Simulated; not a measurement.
TaRu:
Space group P4/mmm (No. 123); a = b = 3.0215 Å, c = 3.3924 Å, α = β = γ = 90.00°

```tsv
atom	site	symmetry	x	y	z
Ru	1a	4/mmm	0.0000	0.0000	0.0000
Ta	1d	4/mmm	0.5000	0.5000	0.5000
```

Relaxed with PBEsol.

Problem. Decompose the optical modes at the zone centre into irreducible representations, and say which are infrared and Raman allowed.

Solution. Point group 4/mmm: Γ_opt = A2u + Eu. Infrared: A2u, Eu. Raman: none.

Problem. Assign frequencies (DFPT, PBEsol (plane waves, PAW)).

Solution. A2u 146, Eu 155 cm⁻¹.

The workflow started from an entry of the Crystallography Open Database (COD), which files this formula under 2 space groups. Its standing as an ambient phase is unchecked. The cell was relaxed with PBEsol under the symmetry of its start; of distortions, only those at the zone centre were tested. The run is not spin-polarised. As this level gives no gap, phonon frequencies hold no LO–TO term and depend on the k-mesh and smearing (Fermi–Dirac, 0.1 eV here). Axis ratios of metals converge slowly with the k-mesh, so a and c are less sure than the volume. Scalar-relativistic: spin–orbit coupling is off unless named, which matters more the heavier the elements.

Potentials: the later of the program's two PAW sets.
